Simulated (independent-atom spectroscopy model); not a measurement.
**X-ray reflectivity of CoSi₂ / Ru / SiC**

Model calculation of the specular X-ray reflectivity by Parratt recursion with Névot-Croce roughness and Henke factors; no beam divergence or background; θ is the grazing angle of incidence, not 2θ. Photon energy 8047.8 eV; layers from the top.

```
layer  density (g/cm³)  thickness (nm)  roughness of its top (nm)
CoSi₂             4.49            27.5                       0.19
   Ru            11.85            19.9                       0.47
  SiC             3.21       substrate                       0.39
```

| θ (°) | log₁₀ R |
| --- | --- |
| 0.07 | -0.02 |
| 0.09 | -0.02 |
| 0.11 | -0.03 |
| 0.13 | -0.03 |
| 0.15 | -0.04 |
| 0.17 | -0.05 |
| 0.19 | -0.06 |
| 0.21 | -0.07 |
| 0.23 | -0.08 |
| 0.25 | -0.11 |
| 0.27 | -0.15 |
| 0.29 | -0.23 |
| 0.31 | -0.56 |
| 0.33 | -1.27 |
| 0.35 | -0.41 |
| 0.37 | -0.44 |
| 0.39 | -0.76 |
| 0.41 | -0.81 |
| 0.43 | -0.49 |
| 0.45 | -0.46 |
| 0.47 | -0.67 |
| 0.49 | -1.32 |
| 0.51 | -2.02 |
| 0.53 | -1.73 |
| 0.55 | -1.17 |
| 0.57 | -1.08 |
| 0.59 | -1.37 |
| 0.61 | -2.24 |
| 0.63 | -3.18 |
| 0.65 | -3.25 |
| 0.67 | -2.56 |
| 0.69 | -1.78 |
| 0.71 | -1.57 |
| 0.73 | -1.71 |
| 0.75 | -2.22 |
| 0.77 | -2.97 |
| 0.79 | -2.67 |
| 0.81 | -2.85 |
| 0.83 | -3.02 |
| 0.85 | -2.33 |
| 0.87 | -2.08 |
| 0.89 | -2.16 |
| 0.91 | -2.57 |
| 0.93 | -2.90 |
| 0.95 | -2.61 |
| 0.97 | -2.59 |
| 0.99 | -2.96 |
| 1.01 | -3.20 |
| 1.03 | -2.77 |
| 1.05 | -2.66 |

The reflectivity stays below one half from 0.31° on. Away from its ends the grid shows 8 minima deeper than 0.02 in log₁₀ R, and log₁₀ R is -2.7 at 1.05°.
